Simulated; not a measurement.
# ThPdSi: what a change of element does

All numbers are results of PBEsol, scalar-relativistic (spin polarisation where moments were expected) in a plane-wave PAW code at 420 eV, Gaussian smearing of 0.05 eV, not measurements.

ThPdSi was relaxed to zero pressure in the BaPtSb-type structure, built from a prototype.

Symmetry: P-6m2, No. 187, hexagonal system. Conventional cell: a = 4.335 Å, b = 4.335 Å, c = 3.748 Å, α = 90.00°, β = 90.00°, γ = 120.00°. Around Th (site symmetry -6m2) lie 6 Pd at 3.13 Å and 6 Si at 3.13 Å. Pd (site symmetry -6m2) has 3 Si at 2.50 Å as nearest neighbours. Si (site symmetry -6m2) is surrounded by 3 Pd at 2.50 Å. Neighbours are those within 15 % of a site's shortest distance, so a longer bond may be listed from one end only.

Results for ThPdSi: a (Å) 4.335, c (Å) 3.748, V (Å³/atom) 20.33, shortest unlike bond (Å) 2.50, gap (eV) metal, B0 (GPa) 121, E_f (eV/atom) -0.96.

All Pd is replaced by Pt and the cell relaxed again in the same space group. What comes out?

ThPtSi: a (Å) 4.262, c (Å) 3.931, V (Å³/atom) 20.62, shortest unlike bond (Å) 2.46, gap (eV) metal, B0 (GPa) 128, E_f (eV/atom) -1.16.

The volume changes by +1.4 %, or +0.5 % in mean length, and the shortest unlike bond by -0.04 Å. The bulk modulus goes from 121.2 to 127.6 GPa. The formation energy moves by -0.20 eV/atom, so ThPtSi is the more strongly bound against its own elements. Pt has 32 electrons more than Pd, yet its cell differs by only +1.4 % in volume: the lanthanide contraction and relativistic effects offset the extra shell.

Whether ThPdSi and ThPtSi form in this structure isn't claimed. Spin–orbit coupling is left out, which matters for the heaviest elements here. The PAW datasets were made for PBE. E_f is the formation energy from the elements run alike, at 0 K, without zero-point energy; it is good to about 0.01 eV/atom as a calculation.

All runs used the PAW datasets of the set soft_2.

Wall-clock times with 3 atoms in the input, where recorded: PBEsol fixed-volume relaxation (8 runs), 6.3 to 19 s each; PBEsol single point (2 runs), 9.3 to 21 s each. They ran on 4 threads of Arm Neoverse N1 or Arm Neoverse V2. Launch command: `dft run input.yaml --threads 4 --pin off --max-ram 4096MiB --backend cpu --events-out ev --progress --plain --runs-dir out`. Each time covers all that its run computed. The hosts were shared, and the program was a development build.
